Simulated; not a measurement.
In r²SCAN (plane waves, PAW), CaCd₂Sb₂ in the trigonal phase (P-3m1; Ca on 1a, Cd on 2d, Sb on 2d) relaxes to a = 4.681 Å, c = 7.626 Å. Ca has 6 nearest neighbours from 3.26 Å (octahedral); Cd has 4 nearest neighbours from 2.88 Å (tetrahedral). Against the elements it lies at -593 meV/atom, with no fitted shifts.

It is gapped at this level: 0.52 eV (indirect). The valence maximum lies at Γ and the conduction minimum on the Γ–A line, 36 % of the way from Γ (2 equivalent valleys). Gap from r²SCAN with spin–orbit coupling: 0.31 eV. The electron mass is 0.087, 0.087, 0.87 mₑ (principal values).

An equation-of-state fit gives a bulk modulus of 44.1 GPa. Bader charges are Ca +1.44, Cd +0.37, Sb -1.09 e.

The workflow started from a Materials Project entry (that database holds measured and hypothetical structures alike); the Crystallography Open Database files this formula in space group No. 164, but the cells were not matched. Its standing as an ambient phase is unchecked. The r²SCAN relaxation kept the symmetry of its start; its stability against distortions is not shown here. The references are the lowest solids computed at this level, not always the standard phases. Spin–orbit coupling is left out wherever it is not named.

Potentials: the later of the program's two PAW sets.
